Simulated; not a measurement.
With HSE06 in a plane-wave PAW code, ZrO2 in the orthorhombic phase (Pca2_1; Zr on 4a, O on 4a, O on 4a) relaxes to a = 5.268 Å, b = 5.058 Å, c = 5.083 Å. O on 4a has 3 nearest neighbours from 2.03 Å (trigonal planar).

It is gapped at this level: 5.54 eV (indirect). Gap from HSE06 with spin–orbit coupling: 5.53 eV (at the special points and the edges found without it).

Bader charges are Zr +2.74, O -1.38 to -1.36 e.

The cell was relaxed with HSE06 under the symmetry of its start. The run is not spin-polarised. The hybrid was solved on a coarse mesh, the path and, where they were found, the r²SCAN edge points; its band edges are the extreme levels among these. Spin–orbit coupling is left out wherever it is not named.

Potentials: the later of the program's two PAW sets.
